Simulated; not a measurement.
Phosphorus-doped silicon, modelled by a supercell of the diamond structure with one Si atom replaced by P (PSi$_{31}$, space group I-43m, No. 217; Pearson symbol cI64), at seven volumes, PBE in a plane-wave PAW code, atoms relaxed at each in a fixed cubic cell. One row is withheld.

| V (Å³/atom) | P (GPa) |
|---|---|
| 18.465 | 10.32 |
| 19.074 | 6.32 |
| 19.682 | 2.91 |
| 20.291 | 0.00 |
| 20.900 | -2.48 |
| 21.509 | ? |
| 22.117 | -6.32 |

**Question.** Fit the shown pressures and predict the withheld one.

**Answer.** Third-order Birch–Murnaghan: P = (3/2)B₀(x^(7/2) − x^(5/2))[1 + (3/4)(B′ − 4)(x − 1)] with x = (V₀/V)^(2/3). Least squares on the six rows gives V₀ = 20.292 Å³/atom, B₀ = 88.85 GPa, B′ = 4.42. At V = 21.509, x = 0.9619 and P = -4.55 GPa. The run itself gave -4.57 GPa.

The supercell repeats the dopant in a regular array; it is a model of doping, not an ordered compound. The cell was relaxed with PBE under the symmetry of its start; its stability against distortions is not shown here.

Potentials: the later of the program's two PAW sets.
